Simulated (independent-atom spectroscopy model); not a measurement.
# X-ray reflectivity of CoSi₂ / GaAs / CdTe / Nb / Si

Model calculation of the specular X-ray reflectivity by Parratt recursion with Névot-Croce roughness and Henke factors; no beam divergence or background; θ is the grazing angle of incidence, not 2θ. Photon energy 17479.3 eV; layers from the top.

```csv
layer,density (g/cm³),thickness (nm),roughness of its top (nm)
CoSi₂,4.29,2.83,0.2
GaAs,4.84,2.96,0.34
CdTe,4.98,3.75,0.23
Nb,7.65,2.87,0.35
Si,2.33,substrate,0.41
```

```tsv
θ (°)	log₁₀ R
0.09	-0.02
0.13	-0.16
0.17	-0.80
0.21	-2.72
0.25	-1.49
0.29	-1.66
0.33	-2.41
0.37	-3.04
0.41	-2.47
0.45	-2.57
0.49	-3.25
0.53	-4.49
0.57	-3.36
0.61	-3.36
0.65	-3.88
0.69	-4.46
0.73	-4.06
0.77	-4.21
0.81	-4.86
0.85	-4.37
0.89	-4.09
0.93	-4.29
0.97	-5.24
1.01	-5.10
1.05	-4.51
1.09	-4.55
1.13	-5.14
1.17	-6.10
1.21	-5.07
1.25	-4.95
1.29	-5.22
1.33	-5.66
1.37	-5.61
1.41	-5.57
1.45	-5.74
1.49	-5.73
1.53	-5.62
1.57	-5.73
1.61	-6.08
1.65	-6.12
```

The reflectivity stays below one half from 0.17° on. Away from its ends the grid shows 9 minima deeper than 0.02 in log₁₀ R, and log₁₀ R is -6.1 at 1.65°.
